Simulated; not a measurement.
AcP (zincblende structure)

Method: r²SCAN, scalar-relativistic; no spin polarisation; PAW, 600 eV, Γ-centred 6×6×6 mesh, 0.05 eV Gaussian smearing; PAW files: the program's generated set soft_2.

```
Ac P
1.0
     0.00000    3.43809    3.43809
     3.43809    0.00000    3.43809
     3.43809    3.43809    0.00000
Ac P
1 1
Direct
  0.00000 0.00000 0.00000
  0.25000 0.25000 0.25000
```

The structure was built from a prototype; whether the compound forms in it isn't claimed.

The cell has space group F-43m (read at 0.01 Å). In it the stress is 0.00, 0.00, 0.00, 0.00, 0.00, 0.00 GPa and the largest force component 0.000 eV/Å. Each change below starts from this cell, without further relaxation. Stress is in GPa, positive in compression, in the order xx, yy, zz, yz, xz, xy; energies are counted from the cell above.

Question: One atom was moved along a Cartesian axis, and these forces appeared. Which atom, and about how far?
```tsv
atom	Fx (eV/Å)	Fy	Fz
Ac1	0.000	0.000	0.107
P2	0.000	0.000	-0.107
```

Answer: Atom 2 (P) is moved by 0.02 Å along z; the energy changes by 1.1 meV per cell. Moving the other atom the opposite way is the same thing.

Question: A single strain component, atoms carried along, gave the stress 0.00, 0.00, 0.00, 0.29, 0.00, 0.00. Which component, and about how large?

Answer: An engineering strain of -1 % in yz; the energy changes by 0.7 meV per cell.

Question: All atoms and the cell are disturbed at random:
```
CELL_PARAMETERS angstrom
0.01074 3.43885 3.51215
3.41885 0.05205 3.47084
3.47979 3.45847 -0.00889
ATOMIC_POSITIONS crystal
Ac 0.01350 0.00154 0.98980
P 0.23650 0.24846 0.26020
```
Give the energy change, the stress and the forces.

Answer: 36.0 meV per cell; stress -0.42, -0.35, -0.67, -0.98, 0.60, 0.71 GPa. The gap on the mesh goes from 1.67 eV to 1.61 eV.
```
atom  Fx (eV/Å)      Fy      Fz
 Ac1      0.335  -0.146  -0.375
  P2     -0.335   0.146   0.375
```

Kohn–Sham gaps of semilocal functionals lie under measured ones, often by a third or more. Scalar-relativistic only: spin–orbit splittings of the heavy atoms' levels are missing.

Cost: 4 timed runs behind this (r2SCAN single point; inputs of 2 atoms) took 9.5 to 25 s of wall time each, on 2 threads of Arm Neoverse V2. Launch command: `dft run input.yaml --threads 2 --pin off --max-ram 3072MiB --backend cpu --events-out ev --progress --plain --runs-dir out`. The hosts were shared with other jobs. The program was a development build.
